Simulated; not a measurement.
Input:

YAs:
```
CELL_PARAMETERS angstrom
      0.00000     2.91258     2.91258
      2.91258     0.00000     2.91258
      2.91258     2.91258     0.00000
ATOMIC_POSITIONS crystal
  Y  0.00000 0.00000 0.00000
  As 0.50000 0.50000 0.50000
```

This is the PBE-relaxed structure.

Q: All from DFT-PBE with PAW potentials, unless another level is named. Predict the electronic character.

A: metallic (no gap).

Q: Predict the density of states at the Fermi level.

A: 0.10 states/eV per atom (mean over ±0.08 eV).

Q: Give the formation energy from the elements (no fitted shifts).

A: -1.57 eV/atom.

Space group Fm-3m (rock salt). The first step of the workflow began from a Materials Project structure, measured or hypothetical; the Crystallography Open Database files this formula in space group No. 225, but the cells were not matched. Its standing as an ambient phase is unchecked. Symmetry was held in the PBE relaxation; whether a distortion lowers the energy is not shown. The run is not spin-polarised. The references are the lowest solids computed at this level, not always the standard phases. Scalar-relativistic: spin–orbit coupling is off unless named, which matters more the heavier the elements.

Potentials: the later of the program's two PAW sets.
